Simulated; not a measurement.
Data:

MgSe:
Space group P6₃mc (No. 186); a = b = 4.223 Å, c = 6.815 Å, α = β = 90.00°, γ = 120.00°

```tsv
atom	site	symmetry	x	y	z
Mg	2b	3m.	0.6667	0.3333	0.4981
Se	2b	3m.	0.3333	0.6667	0.3769
```

This is the r²SCAN-relaxed structure.

Q: All from plane-wave PAW r²SCAN, unless another level is named. Estimate the HSE06 gap on the r²SCAN cell.

A: 3.63 eV.

Q: Give the electron effective mass.

A: 0.21, 0.22, 0.22 mₑ (principal values).

Q: Give the gap with spin–orbit coupling.

A: 3.25 eV.

Space group P6_3mc (wurtzite). The first step of the workflow began from a Materials Project structure, measured or hypothetical; the Crystallography Open Database copy checked does not list it. COD files the formula under space group No. 225. Its standing as an ambient phase is unchecked. The cell was relaxed with r²SCAN under the symmetry of its start; whether a distortion lowers the energy is not shown. Scalar-relativistic: spin–orbit coupling is off unless named, which matters more the heavier the elements.

Potentials: the earlier of the program's two PAW sets.
